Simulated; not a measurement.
A starting guess for C:

```yaml
crystal:
  lattice:
    - [2.56000, 0.00000, 0.00000]
    - [0.00000, 2.56000, 0.00000]
    - [0.00000, 0.00000, 5.98000]
  atoms:
    - { symbol: C, position: [0.00000, 0.00000, 0.75000] }
    - { symbol: C, position: [0.00000, 0.00000, 0.25000] }
    - { symbol: C, position: [0.50000, 0.00000, 0.88712] }
    - { symbol: C, position: [0.50000, 0.00000, 0.11288] }
    - { symbol: C, position: [0.00000, 0.50000, 0.38712] }
    - { symbol: C, position: [0.00000, 0.50000, 0.61288] }
```

What pressure and largest force component does plane-wave PAW PBE find here?

8.7 GPa and 0.68 eV/Å.

Cell and atoms are relaxed under the start's symmetry. What changes?

The volume grows by 3.1 % and the energy changes by -8 meV/atom; space group P4_2/mmc. Structure at the end of this first relaxation, on a coarse k-mesh:
```yaml
crystal:
  lattice:
    - [2.59569, 0.00000, 0.00000]
    - [0.00000, 2.59569, 0.00000]
    - [0.00000, 0.00000, 5.99456]
  atoms:
    - { symbol: C, position: [0.00000, 0.00000, 0.75000] }
    - { symbol: C, position: [0.00000, 0.00000, 0.25000] }
    - { symbol: C, position: [0.50000, 0.00000, 0.88805] }
    - { symbol: C, position: [0.50000, 0.00000, 0.11195] }
    - { symbol: C, position: [0.00000, 0.50000, 0.38805] }
    - { symbol: C, position: [0.00000, 0.50000, 0.61195] }
```

The start of the workflow was typed in or built on a structure type; neither database checked (COD, Materials Project) lists it. It is not the phase usual at ambient conditions (space group No. 194, 227). The cell was relaxed with PBE under the symmetry of its start; its stability against distortions is not shown here.

Potentials: the earlier of the program's two PAW sets.
